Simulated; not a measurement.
Monolayer WAs4Si2 (MA2Z4 (prismatic core, outer Z over the empty site)-type, P-6m2 in the vacuum cell, 7 atoms) under equal strain ε along x and y, atoms relaxed, plane-wave PAW PBE. Strained cells keep size and symmetry, so buckling is not allowed; words on stability below refer to the unstrained layer.

| ε (%) | tension xx (N/m) | gap on the k-mesh (eV) |
|---|---|---|
| -4 | -10.69 | 0.56 |
| -2 | -5.00 | 0.59 |
| 0 | 0.00 | 0.49 |
| 2 | ? | ? |
| 4 | 8.19 | 0.29 |

**Question.** Fit the shown tensions and predict the withheld one.

**Answer.** A parabola gives σ = 0.01 + 235.9ε + (-789)ε² N/m, whose slope estimates C11 + C12. At ε = 0.02 that is 4.41 N/m. The run itself gave 4.38 N/m.

**Question.** Do the same for the gap, with a straight line.

**Answer.** E_g = 0.46 + (-3.70)ε eV gives 0.39 eV. The run gave 0.43 eV.

The layer was typed in or built on a layer type; whether it exists free-standing was not checked. Symmetry was held in the PBE relaxation; whether a distortion lowers the energy is not shown. The run is not spin-polarised. Spin–orbit coupling is left out wherever it is not named.

Potentials: the later of the program's two PAW sets.
